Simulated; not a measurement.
**How far is this SiB₃ from the hull?**

All numbers below come from an electronic-structure code, DFT PBE, scalar-relativistic, plane waves, PAW. All cells share a 420 eV cutoff and Γ-centred k meshes spaced at most about 0.3 Å⁻¹ (about 0.25 or finer for metals, 2π included). No spin polarisation.

Energies over the elements count from the elements' standard structures at the same level, with no fitted energy shifts.

All energies are static (0 K, no zero-point motion).

The competitors are the elements and 2 reference phases of this chemical system (from databases or known types: SiB3, SiB6), relaxed at the same level; other known phases may be missing.

The candidate was reached from: random cell.

```xyz
4
Lattice="3.4309 0.0000 0.0000 -1.7155 2.9713 0.0000 0.0000 0.0000 3.4648" Properties=species:S:1:pos:R:3 pbc="T T T"
Si    0.0000    0.0000    0.0000
B     1.7155    0.0000    1.7324
B    -0.8577    1.4856    1.7324
B     0.8577    1.4856    1.7324
```

Task: Is it stable, and against what?

Result: Not the lowest form: another structure of the same formula lies lower. Its formation energy is 0.607 eV/atom. The lowest competing phase at this composition is this:

```json
{"phase": "SiB3", "space group": "Imma (No. 74)", "source": "Materials Project", "share of atoms": "1.0000", "ΔE_f (eV/atom)": "-0.040"}
```

The candidate lies 0.65 eV/atom above this phase. The candidate matches no cell in the subsets of the Crystallography Open Database and the Materials Project at hand. The margin is far too high for a likely synthesis. It holds B–B nets (shortest 1.72 Å).
